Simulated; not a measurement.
According to DFT-PBE+D3(BJ) with PAW potentials, Ti in the hexagonal phase (P6/mmm; Ti on 1a, Ti on 2d) relaxes to a = 4.495 Å, c = 2.786 Å.

Electronic character: metallic (no gap).

This is a known high-pressure phase of the composition, computed here at zero pressure and temperature. The PBE+D3(BJ) relaxation kept the symmetry of its start; whether a distortion lowers the energy is not shown. The run is not spin-polarised. The pairwise dispersion correction was not fitted to metals. Axis ratios of metals converge slowly with the k-mesh, so a and c are less sure than the volume.

Potentials: the later of the program's two PAW sets.
